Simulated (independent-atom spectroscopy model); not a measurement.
# TeRh₂O₆: ion backscattering

Material: TeRh₂O₆, density 6.813 g/cm³ (from a DFT-relaxed cell). Simulated ion backscattering from a thin film (Rutherford cross sections with L'Ecuyer screening, mean atomic weights, no energy loss or resonances); ideal resolution, and atoms about as light as the ion give no peak.

Conditions: 2 MeV ⁴He ions, scattering angle 165°.

```
energy (keV)  assignment  relative intensity  kinematic factor  cross section (b/sr)
         732           O                 8.5            0.3659                0.0757
        1716          Rh               100.0            0.8581                  2.69
        1768          Te                66.7            0.8839                  3.58
```
